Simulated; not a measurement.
# K$_{2}$SnHgSe$_{4}$, a database entry at a rescaled volume

```
Sn Hg K Se
1.0
    -4.08122    4.08122    3.51548
     4.08122   -4.08122    3.51548
     4.08122    4.08122   -3.51548
Sn Hg K Se
1 1 2 4
Direct
  0.50000 0.50000 0.00000
  0.00000 0.00000 0.00000
  0.50000 0.00000 0.50000
  0.00000 0.50000 0.50000
  0.56410 0.56410 0.65560
  0.43590 0.09150 0.00000
  0.90850 0.90850 0.34440
  0.09150 0.43590 0.00000
```

Level: r2SCAN, no spin polarisation; 500 eV; 5×5×5 Γ-centred mesh; fermi-dirac occupations (width 0.1 eV); the program, fixed geometry.

Stress: The pressure is -0.6 GPa (compression positive), so with the atoms held at these fractions the cell would first shrink.
Band edges: Within 0.7 eV of the edges, the states project mainly on Se p (93 %) below the gap and on Se p (55 %) and Sn s (25 %) above it.
Formation energy: -0.87 eV an atom against the elements' usual phases (free molecules for gases, crystals otherwise, with no correction for O₂ or N₂), so it is bound against them; other compounds may still compete. Relaxing would lower it.
Electronic structure: The gap is 1.86 eV, indirect (the least direct gap found is 1.93 eV).

Origin: a database entry at a rescaled volume. Caveats: no spin-orbit coupling, which can shift this gap by tenths of an eV.

The run behind this (8 atoms in its input) took 1.9 min of wall time on one thread (processor not recorded). The program was a development build.
